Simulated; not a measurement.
hypothetical TaAs (CsCl type)

```xyz
4
Lattice="6.3562 0.0000 0.0000 3.1781 3.1781 0.0000 0.0000 0.0000 3.1781" Properties=species:S:1:pos:R:3 pbc="T T T"
Ta     0.0000     0.0000     0.0000
Ta     3.1781     0.0000     0.0000
As     1.5891     1.5891     1.5891
As     4.7672     1.5891     1.5891
```

The atoms are displaced by Q × the pattern below (from a DFPT mode at M = (0.5, 0.5, 0.0), largest move 1; Q in Å), at fixed cell. It is one choice among 2 degenerate patterns. (q is in reciprocal vectors of the primitive cell; the cell shown is doubled to hold the pattern.)

```
atom       x       y      z
----  ------  ------  -----
Ta1    0.000  -1.000  0.000
Ta2    0.000   1.000  0.000
As3   -0.541   0.000  0.000
As4    0.541   0.000  0.000
```

All values below come from PBEsol (plane waves to 420 eV, PAW, scalar-relativistic). k mesh 15×15×15 (Γ-centred), Fermi-Dirac smearing 0.05 eV. The energy includes the smearing's −TS. With partly filled bands, energies and forces of such displacements shift with the k mesh and the smearing. Spin-orbit coupling is left out, though Ta is heavy. TaAs is run without spin polarisation. TaAs was placed on the CsCl prototype; in this space group it isn't among the measured cells at hand, so it is a hypothetical phase, unless it forms under other conditions. TaAs was relaxed with its symmetry unable to fall. The zero of ΔE is the undisplaced structure. The last digit holds for this mesh only.

```csv
Q (Å),ΔE (meV/cell)
-0.1000,79.2
-0.0833,withheld
-0.0667,34.6
-0.0500,19.3
-0.0333,8.5
-0.0167,2.1
0.0000,0.0
0.0167,2.1
0.0333,8.5
0.0500,19.3
0.0667,34.6
0.0833,withheld
0.1000,79.2
```

### Question
Fit an even polynomial form (powers 2, 4) to the given rows and predict ΔE at Q = -0.0833.

### Answer
Least squares on the 11 given rows: ΔE = (7656)·Q² + (26440)·Q⁴, in meV/cell with Q in Å; root-mean-square residual 0.02 meV/cell. At -0.0833 the fit gives 54.4 meV/cell; the calculation gives 54.5 meV/cell, so the interpolation is off by -0.1 (-0.2 %). The quadratic term alone would give 53.1 meV/cell.

(A displaced cell: forces are minus the slopes of the energy, force constants its curvatures, and phonons follow from these.)
